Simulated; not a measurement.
In plane-wave PAW PBEsol, NbCuN₂ in the trigonal phase (R-3m; Nb on 3b, Cu on 3a, N on 6c) relaxes to a = 3.121 Å, c = 17.301 Å. Nb has 6 nearest neighbours from 2.09 Å (octahedral); Cu has 2 nearest neighbours from 1.82 Å (linear). Against the elements it lies at -498 meV/atom, with no fitted shifts.

It is gapped at this level: 0.14 eV (indirect). The valence maximum lies at T and the conduction minimum at L (3 equivalent valleys). Electrons at the band edge weigh 0.12, 0.29, 1.0 mₑ (principal values). The magnetic state found is non-magnetic (starting moments vanished).

The relaxed-ion elastic constants in GPa are C11 = 361, C12 = 94.7, C13 = 134, C14 = 0.6, C33 = 514, C44 = 11.9. Perturbation theory gives ε∞ = 22.0 (xx = yy), 17.3 (zz). Letting the ions move raises it to ε0 = 247 (xx = yy), 25.1 (zz). Born charges are Nb +8.08, Cu +0.24, N -4.16 e. Without the LO–TO term the highest mode at Γ lies at 23.23 THz.

The start of the workflow was typed in or built on a structure type; neither database checked (COD, Materials Project) lists it. Its standing as an ambient phase is unchecked. The cell was relaxed with PBEsol under the symmetry of its start; whether a distortion lowers the energy is not shown. The workflow began spin-polarised and lost its moments. The references are the lowest solids computed at this level, not always the standard phases (solids in place of the gases). Spin–orbit coupling is left out wherever it is not named.

Potentials: the later of the program's two PAW sets.
